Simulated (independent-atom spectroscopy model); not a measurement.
# RbCa₂Ta₃O₁₀: photoelectron survey

Material: RbCa₂Ta₃O₁₀, density 6.443 g/cm³ (from a cell in the Crystallography Open Database). Simulated without chemical shifts from Dirac-Slater cross sections, dipole angular factors and TPP-2M paths; analyser transmission is flat. The TPP-2M gap parameter is set to 0, which shortens the paths if the solid is an insulator. At this photon energy non-dipole terms are ignored and TPP-2M is extrapolated. Listed are full shells bound by more than 14 eV, with kinetic energy above 150 eV and area above 1 % of the strongest (a doublet is listed only if both partners pass the cuts on binding and kinetic energy, and then whole if its stronger partner passes 1 %); Auger lines and the 2s levels of N, O and F are left out, and shallow levels are bands in real solids.

Conditions: photon energy 2984.3 eV, 54.7° between source and analyser.

```tsv
binding energy (eV)	assignment	relative intensity
21.6	Ta 4f7/2	6.4
23.5	Ta 4f5/2	5.1
32.7	Ta 5p3/2	3.4
42.2	Ta 5p1/2	1.8
69.7	Ta 5s	1.7
112.0	Rb 3d5/2	1.1
113.0	Rb 3d3/2	0.79
226.4	Ta 4d5/2	28.2
237.9	Ta 4d3/2	20.2
239.1	Rb 3p3/2	3.8
248.7	Rb 3p1/2	2.0
326.7	Rb 3s	2.3
346.2	Ca 2p3/2	3.6
349.7	Ca 2p1/2	1.8
400.9	Ta 4p3/2	21.3
438.4	Ca 2s	5.4
463.4	Ta 4p1/2	10.3
532.0	O 1s	17.8
563.4	Ta 4s	8.1
1735.0	Ta 3d5/2	100.0
1793.0	Ta 3d3/2	68.7
1804.0	Rb 2p3/2	16.3
1864.0	Rb 2p1/2	8.3
2065.0	Rb 2s	5.4
2194.0	Ta 3p3/2	35.5
2469.0	Ta 3p1/2	11.5
2708.0	Ta 3s	5.3
```

Problem. How do the shares of the listed intensity compare with the atomic fractions?

Solution. Ta: 82.7 % of the intensity, 18.8 % of the atoms; Rb: 10.1 % of the intensity, 6.2 % of the atoms; O: 4.5 % of the intensity, 62.5 % of the atoms; Ca: 2.7 % of the intensity, 12.5 % of the atoms. Subshell cross sections and mean free paths differ from peak to peak.
